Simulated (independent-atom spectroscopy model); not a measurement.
PH₆NO₄: core-loss edges

Material: PH₆NO₄, density 1.762 g/cm³ (from a DFT-relaxed cell). Simulated for a thin specimen: atoms × partial cross section (first Born approximation, Dirac-Hartree-Slater continuum), single scattering, no white lines or giant resonances. The tabulated P 2p energy lies about 5 eV above that of elemental phosphorus, near the values of phosphates. Listed are K, p, d and f edges from 35 to 3200 eV; where a pair is split by more than 0.35 of the window only the lower edge is given, and overlap of windows is ignored.

Input settings:

```yaml
task: "eels"
elements: ["P", "H", "N", "O"]
counts: [1, 6, 1, 4]
density: 1.762   # g/cm^3
beam_energy: 200   # keV
collection_angle: 50   # mrad
window: 200   # eV
```

Conditions: 200 keV beam, collection semi-angle 50 mrad, window 200 eV.

| edge (eV) | assignment | relative intensity | cross section (b) |
| --- | --- | --- | --- |
| 135 | P L2,3 | 100.0 | 93800 |
| 402 | N K | 6.0 | 5600 |
| 532 | O K | 14.5 | 3390 |
| 2146 | P K | 0.20 | 188 |

No peak is listed for H: its lines are not excited, lie outside the range or fall under the cut.
